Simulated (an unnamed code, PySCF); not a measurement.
Task: Find candidates with dipole moment 4.3 to 6.4 D (PBE/def2-TZVPD, PySCF); atomisation energy De 64 to 92 kcal/mol (CCSD(T)/CBS(def2-TZVPPD,def2-QZVPPD), the unnamed code).

Result: This is not unique; one that fits is 

| substance | dipole moment | atomisation energy De | conditions |
|---|---|---|---|
| AgF (SMILES [F][Ag]) | 5.30 D | 79.5 kcal/mol | gas phase, geometry B3LYP-D3(BJ)/def2-TZVPD; geometry B3LYP-D3(BJ)/def2-TZVP (unnamed code). Frozen core, no spin-orbit coupling |

Stability and synthesis are not judged here.
